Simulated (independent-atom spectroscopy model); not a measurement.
# Angle-resolved photoemission from 2 nm Ta on MgO

Model calculation of the angle-resolved photoelectron peak ratio of a uniform film on a substrate, with effective attenuation lengths from TPP-2M inelastic mean free paths (nominal band gaps) corrected for elastic scattering by the single-scattering albedo, Dirac-Hartree-Slater cross sections, magic-angle geometry in the dipole approximation. Angles are from the surface normal. Film Ta (16.62 g/cm³) on MgO (3.58 g/cm³), photon energy 1486.7 eV, peaks Ta 4d5/2 (film) and Mg 1s (substrate).

Attenuation lengths: 1.47 nm for the film peak in the film, 0.501 nm for the substrate peak in the film and 0.545 nm in the substrate.

The ratio is R = R∞·[1 − exp(−d/(L_f cos θ))]/exp(−d/(L_s cos θ)), with L_f and L_s the first two lengths and R∞ = 2.255 the ratio of the bulk signals, which holds the third.

| emission angle (°) | film/substrate ratio |
| --- | --- |
| 0 | 90.9 |
| 10 | 97.3 |
| 20 | 121 |
| 30 | 180 |
